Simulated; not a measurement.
In DFT-r²SCAN+D4 with PAW potentials, O in the α-O2 structure (C2/m) relaxes to a = 5.768 Å, b = 3.364 Å, c = 4.316 Å, β = 121.7°.

The Kohn–Sham gap is 2.37 eV (indirect). The magnetic state found is ferromagnetic.

The cell was relaxed with r²SCAN+D4 under the symmetry of its start. The final state is ferromagnetic, chosen from 5 collinear starts compared on coarse meshes (ties went to the first, and starts can fall back to one state), not a proven ground state: one antiferromagnetic start ended marginally lower, which counted as a tie. Textbook magnetic order: antiferromagnetic. The substance is a gas or liquid at ambient conditions; this is its low-temperature solid. Other orbital occupations within this spin state were not tried. No Hubbard U is applied.

Potentials: the later of the program's two PAW sets.
